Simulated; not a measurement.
An input:

Input:
```yaml
crystal:
  lattice:
    - [2.8503700735, 0.0, 0.0]
    - [-1.4251850368, 2.4684928939, 0.0]
    - [0.0, 0.0, 36.0]
  periodic: [true, true, false]
  atoms:
    - { symbol: O, position: [0.6666666667, 0.3333333333, 0.4348046] }
    - { symbol: Al, position: [0.0, 0.0, 0.4571681] }
    - { symbol: O, position: [0.0, 0.0, 0.5075542] }
    - { symbol: Al, position: [0.3333333333, 0.6666666667, 0.5404037] }
    - { symbol: O, position: [0.6666666667, 0.3333333333, 0.5651954] }
kpoints:
  mp_grid: { grid: [12, 12, 1] }
hamiltonian:
  xc: r2scan
  dispersion: d4
  pseudopotentials: { kind: paw }
scf:
  occupations: { method: gaussian, width: 0.05 }
relax:
  f_tol: 0.02
  max_steps: 150
  cell: {}
output:
  eigenvalues: true
```

### Question
How many symmetry operations and irreducible k-points will the run report?

### Answer
6 operations, 19 of 144 k-points.

### Question
With a cutoff of 500 eV, how many plane waves at Γ?

### Answer
6395.

It took around 2.4 core-minutes (rough) on shared server cores.

Space group P3m1 (polar In2Se3 (zinc-blende-like)-type). The layer was typed in or built on a layer type; whether it exists free-standing was not checked. The cell was relaxed with r²SCAN+D4 under the symmetry of its start; its stability against distortions is not shown here.

Potentials: the later of the program's two PAW sets.

The program is a plane-wave DFT code.
